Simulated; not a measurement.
Input:

Input:
```yaml
crystal:
  lattice:
    - [0.0, 2.1641769256, 2.1641769256]
    - [2.1641769256, 0.0, 2.1641769256]
    - [2.1641769256, 2.1641769256, 0.0]
  atoms:
    - { symbol: Be, position: [0.75, 0.75, 0.75] }
    - { symbol: Be, position: [0.25, 0.25, 0.25] }
    - { symbol: C, position: [0.0, 0.0, 0.0] }
kpoints:
  mp_grid: { grid: [11, 11, 11] }
basis: { xc_grid: 2 }
hamiltonian:
  xc: pbe
  pseudopotentials: { kind: paw }
scf:
  occupations: { method: gaussian, width: 0.01 }
relax:
  f_tol: 0.01
  max_steps: 60
  cell: { stress_tol: 0.03 }
output: { eigenvalues: true }
```

Output (shortened):

```
Pseudopotential: Be, paw, valence charge 2
Pseudopotential: C, paw, valence charge 4
Functional definition: PBE
Crystal: 3 atoms, lattice volume = 20.273 Å³
Basis set: ecut = 420 eV, 411 PW (Γ), exchange–correlation on 48×48×48 points (8 copies of the dense FFT grid, shifted against one another)
Bands: 8, of which v1, the nominal top of the filled ones, is band 4 counted from 1 (3 counted from 0)
Symmetry: 48 space group operations
Space group: Fm-3m (ITA 225), of the structure as read, at distance tolerance 2.7e-5 Å
k-points: 56 of 1331
SCF iter   1: F=—  HF=-437.172171 eV  |F-HF|=—  |Δ(HF+E_count)|=         —  Δρ=6.54e-4  dr2=1.82e-5  ethr=1.77e-3  ⟨swp⟩=6.1  Hψ=3355  notcnv=0
preconditioner: auto → none
SCF iter   2: F=—  HF=-437.172372 eV  |F-HF|=—  |Δ(HF+E_count)|=   2.01e-4  Δρ=3.34e-4  dr2=5.05e-6  ethr=2.28e-7  ⟨swp⟩=2.3  Hψ=1309  notcnv=0
SCF iter   3: F=—  HF=-437.172351 eV  |F-HF|=—  |Δ(HF+E_count)|=   2.10e-5  Δρ=1.24e-4  dr2=3.43e-6  ethr=6.32e-8  ⟨swp⟩=2.0  Hψ=672  notcnv=0
SCF iter   4: F=—  HF=-437.172350 eV  |F-HF|=—  |Δ(HF+E_count)|=   1.01e-6  Δρ=3.44e-5  dr2=2.49e-7  ethr=4.29e-8  ⟨swp⟩=2.1  Hψ=623  notcnv=0
iter 5 did not close the SCF: its close was put off for the readings that it lacked (scf_convergence_deferred on its scf_iter line)
SCF iter   5: F=-437.172350 eV  HF=-437.172350 eV  |F-HF|=5.30e-9  |Δ(HF+E_count)|=   5.98e-8  Δρ=6.46e-6  dr2=8.31e-9  ethr=3.12e-9  ⟨swp⟩=2.3  Hψ=641  notcnv=0
SCF iter   6: F=-437.172350 eV  HF=-437.172350 eV  |F-HF|=2.75e-10  |Δ(HF+E_count)|=   1.50e-9  Δρ=1.47e-6  dr2=4.29e-10  ethr=1.04e-10  ⟨swp⟩=1.4  Hψ=1345  notcnv=0
SCF 1 converged in 6 iterations: F = -437.172350 eV  dr2 = 4.29e-10
relax step   1: F+E_penalty+E_count = -437.17235012 eV  Δ(F+E_penalty+E_count) = +0.000e0 eV  max|allowed force component| = 4.934e-17 eV/Å  Δτ_max = 0.0000 Å  P = +0.013 GPa  Ω = 20.273 Å³  (6 SCF iters, dr2 threshold 1.00e-7 eV, accepted)
Crystal: 3 atoms, lattice volume = 20.273 Å³
iter 1 solved again at ethr=1.62e-8 eV; its pass at ethr=3.10e-3 eV (dr2=1.30e-6 eV) is discarded
SCF iter   1: F=—  HF=-437.172383 eV  |F-HF|=—  |Δ(HF+E_count)|=         —  Δρ=1.20e-6  dr2=1.94e-10  ethr=1.62e-8  ⟨swp⟩=3.1  Hψ=4833  notcnv=0
preconditioner: auto → none
SCF iter   2: F=—  HF=-437.172350 eV  |F-HF|=—  |Δ(HF+E_count)|=   3.25e-5  Δρ=5.58e-7  dr2=4.69e-11  ethr=2.43e-12  ⟨swp⟩=2.9  Hψ=796  notcnv=0
SCF iter   3: F=—  HF=-437.172350 eV  |F-HF|=—  |Δ(HF+E_count)|=  2.73e-12  Δρ=2.79e-7  dr2=1.65e-11  ethr=1.00e-12  ⟨swp⟩=2.3  Hψ=642  notcnv=0
SCF iter   4: F=-437.172350 eV  HF=-437.172350 eV  |F-HF|=1.14e-13  |Δ(HF+E_count)|=  4.55e-12  Δρ=8.03e-8  dr2=5.60e-13  ethr=1.00e-12  ⟨swp⟩=5.0  Hψ=1446  notcnv=0
SCF 2 converged in 4 iterations: F = -437.172350 eV  dr2 = 5.60e-13
relax step   2: F+E_penalty+E_count = -437.17235012 eV  Δ(F+E_penalty+E_count) = -1.800e-10 eV  max|allowed force component| = 2.930e-17 eV/Å  Δτ_max = 0.0000 Å  P = +0.013 GPa  Ω = 20.273 Å³  stress off target by 1.29e-2 GPa  SCF on the basis re-selected at …
basis re-selected at this cell: Δ(F+E_penalty+E_count) = -1.800e-10 eV, ΔP =  0.000 GPa vs the last step
the relaxation is at rest under the 48 symmetry operations that the run kept from its start: a minimum is not shown …
SCF converged after 4 iterations
Stability not checked: this state was not tested for a lower state beside it, because too few of the mixer's solves of this state at the end of the SCF gave a …
Free energy (F): -437.172350 eV
Harris-Foulkes:  -437.172350 eV  (|F-HF|=1.14e-13)
Internal energy: -437.172350 eV  (E = F + TS)
E sigma→0 (E₀):  -437.172350 eV
Fermi energy:    10.225232 eV
--- Per-component energies (eV) ---
  E_band       = 25.250869
  E_kinetic    = 135.313392
  E_local      = -87.330636  (includes V_loc(G=0)·N_el)
  E_nonlocal   = 35.300383
  E_hartree    = 27.453442
  E_xc         = -89.307572
  E_vxc        = -103.452613  (∫ρ·V_xc dr)
  E_paw        = -218.377656  (= ΣΔE_a)
  E_vpaw       = -9.486546  (= ΣTr[D̂ρ^β])
  E_aug_tail   = 0.000007  (compensation charges beyond the density's cutoff)
  E_ewald      = -240.223712
  E_smearing   =  0.000000  (= −TS)
  E_closure    = 0.000000  (closes the sum)
  Σ components = -437.172350   (vs F -437.172350, Δ=0.00e0)
  [band-id]    e_kinetic+e_local+e_nonlocal+2·e_hartree+e_vxc+e_vpaw+e_augmentation_tail = 25.250873   (vs E_band 25.250869, Δ=4.25e-6)
--- Forces (eV/Å), atoms counted from 1 ---
  atom   1  Be     0.00000000     0.00000000     0.00000000
  atom   2  Be     0.00000000     0.00000000     0.00000000
  atom   3  C      0.00000000     0.00000000     0.00000000
  max |Σ_I F_I| component: 3.70e-17 eV/Å
--- Stress (GPa, compression-positive) ---
        0.012932       0.000000       0.000000
        0.000000       0.012932       0.000000
        0.000000       0.000000       0.012932
  P = ⅓ Tr σ = 0.0129 GPa (0.129 kbar)
--- Band table (eV; the first three rows and the last of 56) ---
  k-point 0: bands = ["-5.4435", "9.5919", "9.5919", "9.5919", "13.7294", "13.7294", "13.7294", "16.3455"]
  k-point 1: bands = ["-5.3117", "8.4615", "9.3353", "9.3353", "14.1048", "14.1048", "14.4526", "16.6612"]
  k-point 2: bands = ["-4.9203", "6.3739", "8.8105", "8.8105", "14.8053", "14.8053", "15.3227", "17.5254"]
  k-point 55: bands = ["-1.5616", "2.9571", "3.5903", "4.3695", "14.9689", "17.8293", "18.9897", "19.6969"]
--- Relaxed structure (1 steps of the walk, 1 accepted, 1 SCFs on fresh bases) ---
  F+E_penalty+E_count = -437.17235012 eV   max|allowed force component| = 2.930e-17 eV/Å   (the final SCF, on the basis selected at the relaxed cell)
  cell:  # Å, volume = 20.2725 Å³
    - [0.0, 2.1641769256, 2.1641769256]
    - [2.1641769256, 0.0, 2.1641769256]
    - [2.1641769256, 2.1641769256, 0.0]
  atoms:
    - { symbol: Be, position: [0.7500000000000001, 0.7500000000000001, 0.7500000000000001] }
    - { symbol: Be, position: [0.25, 0.25, 0.25] }
    - { symbol: C, position: [0.0, 0.0, 0.0] }
```

Cost: about 1.6 core-seconds (a rough figure) on shared cores.

The PBE relaxation kept the symmetry of its start.

Potentials: the later of the program's two PAW sets.

The program is a plane-wave DFT code.
